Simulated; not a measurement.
An unnamed-code run. Input:

Unnamed-code input:
```yaml
crystal:
  lattice:
    - [4.0143025393, 0.0, 0.0]
    - [0.0, 4.0143025393, 0.0]
    - [0.0, 0.0, 4.0143025393]
  atoms:
    - { symbol: In, position: [0.0, 0.0, 0.0] }
    - { symbol: Pt, position: [0.0, 0.5, 0.5] }
    - { symbol: Pt, position: [0.5, 0.0, 0.5] }
    - { symbol: Pt, position: [0.5, 0.5, 0.0] }
kpoints:
  mp_grid: { grid: [10, 10, 10] }
  band_path:
    path:
      - [[0.0, 0.0, 0.0], [0.0, 0.5, 0.0], [0.5, 0.5, 0.0], [0.0, 0.0, 0.0], [0.5, 0.5, 0.5], [0.0, 0.5, 0.0]]  # Γ-X-M-Γ-R-X
      - [[0.5, 0.5, 0.5], [0.5, 0.5, 0.0]]  # R-M
    npoints: 18
hamiltonian:
  xc: r2scan
  pseudopotentials: { paw: { folder: ./paw }, kind: paw }
scf:
  n_extra_bands: 8
  convergence: { dr2_threshold: 0.0000000001 }
  occupations: { method: gaussian, width: 0.1 }
checkpoint: { write: metal.run }
output:
  forces: true
  stress: true
  eigenvalues: true
  cutoff_correction: 700 eV
  dos:
    e_range: [-15.0, 12.0]
    de: 0.05
    nscf_kmesh: { grid: [16, 16, 16] }
    projected: { site_lists: { cell: [In, Pt] } }
```

Output (shortened):

```
Pseudopotentials: kind: paw
Pseudopotential: In, paw, valence charge 13
Pseudopotential: Pt, paw, valence charge 18
Functional definition: r2SCAN
Crystal: 4 atoms, lattice volume = 64.689 Å³
Basis set: ecut = 500 eV, 1647 PW (Γ), exchange–correlation on 120×120×120 points (64 copies of the dense FFT grid, shifted against one another)
Bands: 42, of which v1, the nominal top of the filled ones, is band 34 counted from 1 (33 counted from 0)
Symmetry: 48 space group operations
Space group: Pm-3m (ITA 221), of the structure as read, at distance tolerance 4.0e-5 Å
k-points: 56 of 1000
PAW frozen core: In, regenerated for the run's functional
PAW frozen core: Pt, regenerated for the run's functional
Initial density: superposition of atomic densities (chi_scale 0.1, normalization cell, long waves kept (reshape's long-wave potential 0.00 eV rms))
Initial wavefunctions: pseudopotential atomic-orbital guess
Eigensolver: davidson
Functional: x = r2scan, c = r2scan; τ floored in thin density (d = 2e-4 eV/Å³)
SCF iter   1: F=—  HF=-43229.584112 eV  |F-HF|=—  |Δ(HF+E_count)|=         —  Δρ=8.92e-2  dr2=6.00e0  dr2_τ=3.19e-1  ethr=3.10e-3  ⟨swp⟩=5.8  Hψ=8368  notcnv=0  defer=7
all-band conjugate gradients solve this SCF's bands
preconditioner: auto → Kerker (q_TF=auto, 2.744 Å⁻¹)
SCF iter   2: F=—  HF=-43228.339807 eV  |F-HF|=—  |Δ(HF+E_count)|=    1.24e0  Δρ=3.26e-2  dr2=6.77e-1  dr2_τ=1.29e-1  ethr=3.10e-3  ⟨swp⟩=2.1  Hψ=3872  notcnv=0  defer=163
SCF iter   3: F=—  HF=-43228.367888 eV  |F-HF|=—  |Δ(HF+E_count)|=   2.81e-2  Δρ=1.02e-2  dr2=5.54e-2  dr2_τ=2.34e-3  ethr=1.01e-3  ⟨swp⟩=2.2  Hψ=3312  notcnv=0  defer=163
SCF iter   4: F=—  HF=-43228.378358 eV  |F-HF|=—  |Δ(HF+E_count)|=   1.05e-2  Δρ=2.15e-3  dr2=2.40e-3  dr2_τ=3.95e-4  ethr=8.26e-5  ⟨swp⟩=2.0  Hψ=3501  notcnv=0  defer=164
SCF iter   5: F=—  HF=-43228.378710 eV  |F-HF|=—  |Δ(HF+E_count)|=   3.51e-4  Δρ=6.38e-4  dr2=4.49e-4  dr2_τ=4.41e-5  ethr=3.58e-6  ⟨swp⟩=2.1  Hψ=3703  notcnv=0  defer=164
SCF iter   6: F=—  HF=-43228.378705 eV  |F-HF|=—  |Δ(HF+E_count)|=   4.30e-6  Δρ=2.98e-4  dr2=1.17e-4  dr2_τ=2.33e-6  ethr=6.70e-7  ⟨swp⟩=2.3  Hψ=3415  notcnv=0  defer=164
SCF iter   7: F=—  HF=-43228.378696 eV  |F-HF|=—  |Δ(HF+E_count)|=   9.01e-6  Δρ=7.05e-5  dr2=6.20e-6  dr2_τ=1.22e-7  ethr=1.75e-7  ⟨swp⟩=2.0  Hψ=3049  notcnv=0  defer=164
SCF iter   8: F=—  HF=-43228.378697 eV  |F-HF|=—  |Δ(HF+E_count)|=   5.64e-7  Δρ=1.76e-5  dr2=1.40e-7  dr2_τ=6.56e-9  ethr=9.26e-9  ⟨swp⟩=2.0  Hψ=3227  notcnv=0  defer=164
SCF iter  11: F=-43228.378697 eV  HF=-43228.378697 eV  |F-HF|=1.46e-11  |Δ(HF+E_count)|=  2.11e-10  Δρ=1.13e-7  dr2=9.23e-12  dr2_τ=2.22e-13  ethr=1.00e-12  ⟨swp⟩=9.8  Hψ=9925  notcnv=0
SCF 1 converged in 11 iterations: F = -43228.378697 eV  dr2 = 9.23e-12
NSCF: frozen V_eff on 110 k-points
NSCF: frozen V_eff on 165 k-points
SCF converged after 11 iterations
Free energy (F): -43228.378697 eV
Harris-Foulkes:  -43228.378697 eV  (|F-HF|=1.46e-11)
Internal energy: -43228.365485 eV  (E = F + TS)
E sigma→0 (E₀):  -43228.372091 eV
Entropy (-TS):   -0.013212 eV (-3.303 meV/atom)
Estimated correction to a cutoff of 700 eV: -0.006383 eV
Fermi energy:    20.260193 eV
--- Per-component energies (eV) ---
  E_band       = -477.012156
  E_kinetic    = 2015.862007
  E_local      = -5424.030125  (includes V_loc(G=0)·N_el)
  E_nonlocal   = 944.466536
  E_hartree    = 2100.497445
  E_xc         = -793.719756
  E_vxc        = -996.815838  (∫ρ·V_xc dr)
  E_paw        = -32767.463581  (= ΣΔE_a)
  E_vpaw       = -1283.871150  (= ΣTr[D̂ρ^β])
  E_aug_tail   = 0.002116  (compensation charges beyond the density's cutoff)
  E_vtau       = 66.379429  (kinetic-family band-sum trace: ∫τ·v_τ [+ j·A + Jᵃ·Aᵃ] dr)
  E_ewald      = -9304.250827
  E_core_change = 0.270699  (= ΣΔE_core)
  E_smearing   = -0.013212  (= −TS)
  E_closure    =  0.000000  (closes the sum)
  Σ components = -43228.378697   (vs F -43228.378697, Δ=0.00e0)
  [band-id]    e_kinetic+e_local+e_nonlocal+2·e_hartree+e_vxc+e_vpaw+e_augmentation_tail+e_vtau = -477.012134   (vs E_band -477.012156, Δ=2.20e-5)
--- Forces (eV/Å), atoms counted from 1 ---
  atom   1  In     0.00000000     0.00000000     0.00000000
  atom   2  Pt     0.00000000     0.00000000     0.00000000
  atom   3  Pt     0.00000000     0.00000000     0.00000000
  atom   4  Pt     0.00000000     0.00000000     0.00000000
  max |Σ_I F_I| component: 0.0 eV/Å
--- Stress (GPa, compression-positive) ---
       -0.000122       0.000000       0.000000
        0.000000      -0.000122       0.000000
        0.000000       0.000000      -0.000122
  P = ⅓ Tr σ = -0.0001 GPa (-0.001 kbar)
  The stress holds the Pulay correction. Without it, at fixed plane waves, as pw.x and ABINIT print it: P = -0.0576 GPa
  The stress includes an estimate of the error left by incomplete SCF convergence (largest component  0.0000 GPa …
--- Band table (eV; the first three rows and the last of 56) ---
  k-point 0: bands = ["-79.9756", "-79.9485", "-79.9485", "-33.6673", "-33.6673", "-33.6673", "-33.4993", "-33.4993", "-33.4993", "-33.3983", "-33.3983", "-33.3983", "5.2979", "5.2979", "5.3527", "5.3527", "5.3527", "9.5627", "13.5536", "15.0002", "15.0002", "15.0002", "15.1666", "15.1666", "18.1303", "18.1303", "18.1303", "19.3125", "19.3125", "20.2188", "20.7264", "20.7264", "20.7264", "20.7810", "20.7810", "20.7810", "26.2651", "27.5605", "27.5605", "30.0076", "30.0076", "30.0076"]
  k-point 1: bands = ["-79.9750", "-79.9491", "-79.9485", "-33.6636", "-33.6636", "-33.6611", "-33.5003", "-33.5003", "-33.4995", "-33.4053", "-33.4011", "-33.4011", "5.3040", "5.3106", "5.3542", "5.3584", "5.3584", "9.6869", "13.6314", "15.0207", "15.0456", "15.0456", "15.1023", "15.2584", "17.9641", "17.9641", "18.0841", "19.1550", "19.3051", "20.0494", "20.0494", "20.1112", "20.2095", "20.7813", "21.6386", "21.6386", "26.3116", "27.5215", "27.8983", "30.0631", "30.0631", "30.3300"]
  k-point 2: bands = ["-79.9733", "-79.9508", "-79.9485", "-33.6533", "-33.6533", "-33.6430", "-33.5035", "-33.5035", "-33.5002", "-33.4253", "-33.4086", "-33.4086", "5.3201", "5.3439", "5.3582", "5.3735", "5.3735", "10.0551", "13.8379", "14.8860", "15.0768", "15.1719", "15.1719", "15.5264", "17.6030", "17.6030", "17.9613", "18.6096", "19.2656", "19.3277", "19.4289", "19.4289", "19.8160", "20.7821", "22.7177", "22.7177", "25.7913", "27.4149", "29.2755", "29.8104", "29.8104", "30.4040"]
  k-point 55: bands = ["-79.9575", "-79.9575", "-79.9575", "-33.7543", "-33.6362", "-33.6362", "-33.6362", "-33.4161", "-33.4161", "-33.4057", "-33.4057", "-33.4057", "5.2954", "5.2954", "5.2954", "5.4858", "5.4858", "12.3168", "14.3624", "14.3624", "14.3624", "16.6137", "16.6137", "16.6137", "18.0502", "18.0502", "18.0502", "18.4008", "18.4008", "18.4008", "18.6365", "18.6365", "20.1617", "20.3179", "20.3179", "20.3179", "23.6652", "24.6751", "24.6751", "24.6751", "34.6306", "34.6306"]
  band table: 42 of 42 bands, residual norms ≤ 1.0e-3 eV
```

Cost: roughly 60 core-seconds on shared cores.

The workflow started from a Materials Project entry (that database holds measured and hypothetical structures alike); the Crystallography Open Database files this formula in space group No. 221, but the cells were not matched. Whether it is the stable phase at ambient conditions was not checked. The cell was relaxed with r²SCAN under the symmetry of its start; whether a distortion lowers the energy is not shown. No spin polarisation was allowed. Spin–orbit coupling is left out wherever it is not named.

Potentials: the earlier of the program's two PAW sets. The files were generated under PBE; for other functionals the program regenerates the frozen cores, and for LDA and PBEsol the local potential too.

The unnamed code is a plane-wave DFT program.
